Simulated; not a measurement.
NiPt3 (Cu3Au type, Pm-3m) at seven volumes, DFT-PBE with PAW potentials, scaled uniformly. One row is withheld.

```
V (Å³/atom)  P (GPa)
-----------  -------
13.260         28.22
13.697         16.98
14.134          7.68
14.571          0.00
15.008             ?
15.446        -11.54
15.883        -15.82
```

Task: Fit the shown pressures and predict the withheld one.

Result: P = (3/2)B₀(x^(7/2) − x^(5/2))[1 + (3/4)(B′ − 4)(x − 1)] with x = (V₀/V)^(2/3). Least squares on the six rows gives V₀ = 14.572 Å³/atom, B₀ = 232 GPa, B′ = 5.41. At V = 15.008, x = 0.9805 and P = -6.32 GPa. The run itself gave -6.33 GPa.

The first step of the workflow began from a Materials Project structure, measured or hypothetical; the Crystallography Open Database copy checked does not list it. With Ni and Pt taken as one species the cell has the higher symmetry Fm-3m, so it may be an ordered model of a mixed-site phase. Whether it is the stable phase at ambient conditions was not checked. Symmetry was held in the PBE relaxation; its stability against distortions is not shown here. The final state is ferromagnetic, chosen from 4 collinear starts compared on coarse meshes (ties went to the first, and starts can fall back to one state), not a proven ground state. Scalar-relativistic: spin–orbit coupling is off unless named, which matters more the heavier the elements.

Potentials: the later of the program's two PAW sets.
